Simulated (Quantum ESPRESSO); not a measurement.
# Quadrupole interaction in CsCdCl$_{3}$

```yaml
crystal:
  lattice:
    - [5.26440, 0.00000, 0.00000]
    - [0.00000, 5.26440, 0.00000]
    - [0.00000, 0.00000, 5.26440]
  atoms:
    - { symbol: Cs, position: [0.00000, 0.00000, 0.00000] }
    - { symbol: Cd, position: [0.50000, 0.50000, 0.50000] }
    - { symbol: Cl, position: [0.00000, 0.50000, 0.50000] }
    - { symbol: Cl, position: [0.50000, 0.00000, 0.50000] }
    - { symbol: Cl, position: [0.50000, 0.50000, 0.00000] }
```
Geometry: a computed entry of the Materials Project; it was not checked against measured cells. It is CsCdCl3 in Pm-3m; whether this form has been observed was not checked. Stability against distortions was not tested.

Principal values are ordered |Vxx| ≤ |Vyy| ≤ |Vzz|, η = (Vxx − Vyy)/Vzz, and C_Q = eQVzz/h is given by its size. Cores are frozen. Against all-electron runs on small test molecules, this scheme's |Vzz| missed by −3 to −9 % on Cl.

Quadrupole moments taken as inputs (sizes, barn, from the tables of PySCF and pymatgen): ¹³³Cs 0.00343, ³⁵Cl 0.0817.

**Question.** What do the calculations give at each independent site (field gradients by a PBE PAW density (pw.x of a modified build of Quantum ESPRESSO, JTH datasets) with the all-electron reconstruction of Petrilli and co-workers, 25 Ha, k-mesh 4×4×4 through Γ)?

**Answer.** 
```csv
site,site symmetry,Vzz (a.u.),η_Q,∣C_Q∣ (MHz)
Cs (atom 1),m-3m,0,–,0 (¹³³Cs)
Cd (atom 2),m-3m,0,–,–
"Cl (atoms 3, 4, 5)",4/mmm,1.430,0.00,27.5 (³⁵Cl)
```
